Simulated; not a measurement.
Here is the system:

CaO:
Space group Fm-3m (No. 225); a = 4.707 Å, b = 4.707 Å, c = 4.707 Å, α = 90.00°, β = 90.00°, γ = 90.00°

| atom | site | symmetry | x | y | z |
|---|---|---|---|---|---|
| Ca | 4a | m-3m | 0.0000 | 0.0000 | 0.0000 |
| O | 4b | m-3m | 0.5000 | 0.5000 | 0.5000 |
(The calculation used a cell of 2 atoms; values per cell refer to that cell.)

This is the LDA-relaxed structure.

Q: All from LDA (plane waves, PAW), unless another level is named. Give the Born charges (a third of the trace).

A: Ca +2.37, O -2.37 e.

Q: Next, the electronic dielectric constant ε∞ (DFPT)?

A: 3.88.

Q: And the static dielectric constant ε0 (ions relaxed, cell fixed)?

A: 14.9.

The LDA relaxation kept the symmetry of its start; phonons on a q-mesh show no instability.

Potentials: the earlier of the program's two PAW sets. The files were generated under PBE; for other functionals the program regenerates the frozen cores, and for LDA and PBEsol the local potential too.
